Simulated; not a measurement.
Relaxed YOF (space group R-3m):

```
CELL_PARAMETERS angstrom
      3.73767     2.15794    12.38231
     -1.86884     1.07897     6.19115
      0.00000    -2.15794     6.19115
ATOMIC_POSITIONS crystal
  Y  0.37090 0.74180 0.74180
  Y  0.87090 0.74180 0.74180
  Y  0.12910 0.25820 0.25820
  Y  0.62910 0.25820 0.25820
  O  0.31060 0.62120 0.62120
  O  0.81060 0.62120 0.62120
  O  0.18940 0.37880 0.37880
  O  0.68940 0.37880 0.37880
  F  0.06521 0.13042 0.13042
  F  0.56521 0.13042 0.13042
  F  0.43479 0.86958 0.86958
  F  0.93479 0.86958 0.86958
```

A phonon eigenvector at L = (0.5, 0.0, 0.0) is frozen into this cell: atom i moves by Q times the vector below, so Q is the largest atomic displacement, in Å. The cell is held. (q is in reciprocal vectors of the primitive cell; the cell shown is doubled to hold the pattern.)

```tsv
atom	x	y	z
Y1	-0.043	0.074	0.000
Y2	0.043	-0.074	0.000
Y3	-0.043	0.074	0.000
Y4	0.043	-0.074	0.000
O5	0.262	-0.454	0.000
O6	-0.262	0.454	0.000
O7	0.262	-0.454	0.000
O8	-0.262	0.454	0.000
F9	0.500	-0.866	0.000
F10	-0.500	0.866	0.000
F11	0.500	-0.866	0.000
F12	-0.500	0.866	0.000
```

All values below come from LDA (plane waves to 420 eV, PAW, scalar-relativistic). k mesh 5×10×10 (Γ-centred), Fermi-Dirac smearing 0.05 eV. The energy includes the smearing's −TS. Compression counts positive. YOF is run without spin polarisation. YOF was relaxed with its symmetry unable to fall. ΔE is measured from the undisplaced structure.

```json
[
 {"Q (Å)": "-0.100", "ΔE (meV/cell)": "189.9", "P (GPa)": "0.62", "−dE/dQ from forces (eV/Å)": "3.826"},
 {"Q (Å)": "-0.083", "ΔE (meV/cell)": "131.6", "P (GPa)": "0.43", "−dE/dQ from forces (eV/Å)": "3.174"},
 {"Q (Å)": "-0.067", "ΔE (meV/cell)": "84.1", "P (GPa)": "0.27", "−dE/dQ from forces (eV/Å)": "2.530"},
 {"Q (Å)": "-0.050", "ΔE (meV/cell)": "47.2", "P (GPa)": "0.15", "−dE/dQ from forces (eV/Å)": "1.892"},
 {"Q (Å)": "-0.033", "ΔE (meV/cell)": "21.0", "P (GPa)": "0.07", "−dE/dQ from forces (eV/Å)": "1.258"},
 {"Q (Å)": "-0.017", "ΔE (meV/cell)": "5.2", "P (GPa)": "0.02", "−dE/dQ from forces (eV/Å)": "0.629"},
 {"Q (Å)": "0.000", "ΔE (meV/cell)": "0.0", "P (GPa)": "0.00", "−dE/dQ from forces (eV/Å)": "0.000"},
 {"Q (Å)": "0.017", "ΔE (meV/cell)": "5.2", "P (GPa)": "0.02", "−dE/dQ from forces (eV/Å)": "-0.629"},
 {"Q (Å)": "0.033", "ΔE (meV/cell)": "21.0", "P (GPa)": "0.07", "−dE/dQ from forces (eV/Å)": "-1.258"},
 {"Q (Å)": "0.050", "ΔE (meV/cell)": "47.2", "P (GPa)": "0.15", "−dE/dQ from forces (eV/Å)": "-1.892"},
 {"Q (Å)": "0.067", "ΔE (meV/cell)": "84.1", "P (GPa)": "0.27", "−dE/dQ from forces (eV/Å)": "-2.530"},
 {"Q (Å)": "0.083", "ΔE (meV/cell)": "131.6", "P (GPa)": "0.43", "−dE/dQ from forces (eV/Å)": "-3.174"},
 {"Q (Å)": "0.100", "ΔE (meV/cell)": "189.9", "P (GPa)": "0.62", "−dE/dQ from forces (eV/Å)": "-3.826"}
]
```

Key numbers:

Energy at Q = 0.100 Å: 189.9 meV/cell
Space group of the distorted cell: C2/c (No. 15), lowered from R-3m
Symmetry of the curve: even: the same for both signs
Shape of the curve: a single well with its minimum at or next to zero displacement
Harmonic wavenumber from the curvature (finite differences): 326 cm⁻¹
Wavenumber by perturbation theory (DFPT, on another k mesh): 326 cm⁻¹

The 13 points together took around 11 core-minutes (rough).

(For displaced atoms, the force is minus the slope of the energy, and its curvature is a force constant, which sets phonon frequencies.)
